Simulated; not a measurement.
This cell of TiPbO$_{3}$ (tetragonal-perovskite type, space group P4mm) is off equilibrium:

```
TiPbO3
1.0
    3.84262     0.00000     0.00000
    0.00000     3.84262     0.00000
    0.00000     0.00000     4.48585
Ti Pb O
1 1 3
Direct
  0.50000   0.50000   0.47505
  0.00000   0.00000   0.02357
  0.50626   0.50626   0.86318
  0.50000   0.00000   0.37210
  0.00000   0.50000   0.37210
```

Level of theory: r2SCAN (plane waves to 500 eV, PAW, scalar-relativistic). k mesh 7×7×6 (Γ-centred), Fermi-Dirac smearing 0.05 eV. Energies are smeared free energies. Compression counts positive. Spin-orbit coupling is left out, though Pb is heavy. The PAW data are the program's earlier set. TiPbO3 is run without spin polarisation. TiPbO3 was relaxed with its symmetry unable to fall.

Predict the force on every atom, in eV/Å.


| atom | Fx | Fy | Fz |
|---|---|---|---|
| Ti1 | 0.048 | 0.048 | 0.005 |
| Pb2 | -0.011 | -0.011 | -0.001 |
| O3 | -0.085 | -0.085 | -0.005 |
| O4 | 0.013 | 0.035 | 0.000 |
| O5 | 0.035 | 0.013 | 0.000 |

In it atom 3 sits (0.024, 0.024, 0.000) Å away from its relaxed site. What is its energy relative to the relaxed cell?

2.0 meV/cell.

(For displaced atoms, the force is minus the slope of the energy, and its curvature is a force constant, which sets phonon frequencies.)
